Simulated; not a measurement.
## Relaxing an invented ZnS5 structure

Method: DFT PBE, scalar-relativistic, plane waves, PAW. Cutoff 420 eV, Gaussian smearing, Γ-centred meshes. Cell and atoms relax first on a coarse mesh, the cell is then made exact in the group found at 0.06 to 0.08 Å, and last on a converged mesh; the steps can't lower the symmetry of their start. No spin polarisation.

This trial cell of ZnS5 was written down by chemical analogy (C2, No. 5). Its size is a guess.

```
Zn S
1.0
     2.76000   -2.76000    0.00000
     2.76000    2.76000    0.00000
     0.00000    0.00000    8.60000
Zn S
1 5
Direct
  0.00000 0.00000 0.00000
  0.50000 0.00000 0.84800
  0.40200 0.34800 0.67400
  0.75000 0.25000 0.50000
  0.00000 0.50000 0.15200
  0.65200 0.59800 0.32600
```

Energies over the elements count from the elements' standard structures at the same level, with no fitted energy shifts.

Q: Which structure results?

A: The symmetry stays C2 (No. 5). The volume per atom grows by 13.0 %, from 21.8 to 24.7 Å³. The shortest distance goes from 2.06 Å (S–S) to 2.09 Å (S–S). The end is written in a standard setting, so origin, axes and order of atoms can differ from the start's. Conventional cell: a = 5.693 Å, b = 5.958 Å, c = 9.004 Å, β = 104.2°. Around Zn lie 4 S at 2.36–2.43 Å; S on a site of symmetry 1 has 1 S at 2.11 Å and 2 Zn at 2.36–2.43 Å; S on a second site of symmetry 1 is surrounded by 2 S at 2.09–2.11 Å; S on a site of symmetry 2 is surrounded by 2 S at 2.09 Å.

```cif
data_structure
_symmetry_space_group_name_H-M 'C2'
_symmetry_Int_Tables_number 5
_cell_length_a 5.6929
_cell_length_b 5.9583
_cell_length_c 9.0040
_cell_angle_alpha 90.000
_cell_angle_beta 104.220
_cell_angle_gamma 90.000
_cell_volume 296.06
loop_
_atom_site_label
_atom_site_type_symbol
_atom_site_symmetry_multiplicity
_atom_site_Wyckoff_symbol
_atom_site_fract_x
_atom_site_fract_y
_atom_site_fract_z
_atom_site_occupancy
Zn1 Zn 2 a 0.50000 0.40294 0.00000 1
S1 S 4 c 0.73481 0.19649 0.86461 1
S2 S 4 c 0.44855 0.10142 0.67780 1
S3 S 2 b 0.50000 0.30525 0.50000 1
```

Q: Give its energy and gap.

A:

| Property | Result |
| --- | --- |
| Formation energy | −0.093 eV/atom |
| Gap on the 8×8×4 mesh of the 6-atom cell | 1.46 eV |

Whether it is stable depends on the other phases of the system, which aren't compared here.

The last run used Gaussian smearing of 0.02 eV. Kohn–Sham gaps at this level usually fall short of measured ones. The reference form of S is held partly by dispersion forces, which this level lacks. A later test with randomly moved atoms came back to the same energy, though modes that don't fit the test's cell weren't probed.

Run times: of two of the runs behind this (PBE cell relaxation; inputs of 6 atoms), the shorter took 4.5 min of wall time and the longer 9.3 min, on one thread of Intel Xeon at 2.5 GHz (Skylake/Cascade Lake). Launch command: `dft run input.yaml --threads 1 --pin off --max-ram 2560MiB --backend cpu --events-out ev --progress --plain --runs-dir out`. The hosts were shared, and the program was a development build.
